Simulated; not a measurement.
CdO:
```
CdO
1.0
    0.00000     2.35402     2.35402
    2.35402     0.00000     2.35402
    2.35402     2.35402     0.00000
Cd O
1 1
Direct
  0.00000   0.00000   0.00000
  0.50000   0.50000   0.50000
```

Relaxed with r²SCAN. Special points in fractions of this cell's reciprocal vectors: Γ (0.000, 0.000, 0.000); X (0.500, 0.000, 0.500); U (0.625, 0.250, 0.625); K (0.375, 0.375, 0.750); L (0.500, 0.500, 0.500); W (0.500, 0.250, 0.750).

**Question.** List the band energies nearest the valence-band maximum at these points for plane-wave PAW r²SCAN with spin–orbit coupling.

**Answer.** In eV from the valence-band maximum; about four levels below and three above (degenerate sets whole), none deeper than 8.9 eV; … stands for higher levels left out; points with the same levels are listed once.

```csv
k,below,above
Γ,-1.36 -1.36 -1.36 -1.36,0.06 0.06 …
X,-2.37 -2.37 -2.29 -2.29,4.57 4.57 …
U,-2.86 -2.86 -1.28 -1.28,6.11 6.11 …
L,-0.03 -0.03 0.00 0.00,5.03 5.03 …
W,-2.99 -2.99 -1.83 -1.83,6.67 6.67 …
```

Space group Fm-3m (rock salt). The cell was relaxed with r²SCAN under the symmetry of its start; phonons on a q-mesh show no instability.

Potentials: the earlier of the program's two PAW sets.
